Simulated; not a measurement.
Single point with r2SCAN, no spin polarisation. Cutoff 500 eV, PAW datasets, 6×6×8 Γ-centred k mesh, fermi-dirac filling (width 0.011 eV).

Computed maps in the lattice plane spanned by a (left to right, 4.08 Å, 12 points from zero) and b (bottom to top, 4.08 Å, 12 points from zero), 120° apart, at height 0.500 along c. The fields are smooth PAW ones with compensation charges, not the true ones near nuclei.

Valence density. Digits on a logarithmic scale: 0 up to 0.03 e/Å³, each further digit a factor of 1.6, 9 from 1.3 e/Å³ up:
```
344566665443
445666665444
556544565544
566414665555
666446666666
666566666566
666666664466
555556641466
544556544565
444456666654
334456666544
334556665543
```

ELF. Ten even steps from '0' (0.23) to '9' (0.80):
```
013689986310
235654565321
466100166433
785070587656
994004998668
995159995159
986689940049
765678507058
433466100166
212356545653
001368998631
002479997420
```

Question: The cell is YSi$_{2}$. Which atoms lie within 0.2 Å of this plane, and where (fractions of a and b)?

Answer: Si at (0.33, 0.67), Si at (0.67, 0.33). The whole cell:
```
Si Y
1.0
     4.08271    0.00000    0.00000
    -2.04136    3.53573    0.00000
     0.00000    0.00000    3.98009
Si Y
2 1
Direct
  0.33330 0.66670 0.50000
  0.66660 0.33330 0.50000
  0.00000 0.00000 0.00000
```

Origin: a known structure type with other elements, at an estimated volume, so it need not be a known compound.

The run behind this (3 atoms in its input) took 20 s on one thread of Arm Neoverse V2, with a peak memory of 0.45 GiB. Command: `dft run input.yaml --threads 1 --pin off --max-ram 2560MiB --backend cpu --events-out ev --progress --plain --runs-dir out`. The host was shared, and the program was a development build.
